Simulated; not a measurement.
A starting guess for Pd:

```
CELL_PARAMETERS angstrom
      0.00000     1.94500     1.94500
      1.94500     0.00000     1.94500
      1.94500     1.94500     0.00000
ATOMIC_POSITIONS crystal
  Pd 0.00000 0.00000 0.00000
```

### Question
What pressure does plane-wave PAW PBE find here?

### Answer
7.8 GPa.

### Question
Cell and atoms are relaxed under the start's symmetry. What changes?

### Answer
The volume grows by 4.3 % and the energy changes by -15 meV/atom; space group Fm-3m. Structure at the end of this first relaxation, on a 14×14×14 k-mesh:
```
CELL_PARAMETERS angstrom
      0.00000     1.97230     1.97230
      1.97230     0.00000     1.97230
      1.97230     1.97230     0.00000
ATOMIC_POSITIONS crystal
  Pd 0.00000 0.00000 0.00000
```

The cell was relaxed with PBE under the symmetry of its start. The run is not spin-polarised.

Potentials: the later of the program's two PAW sets.
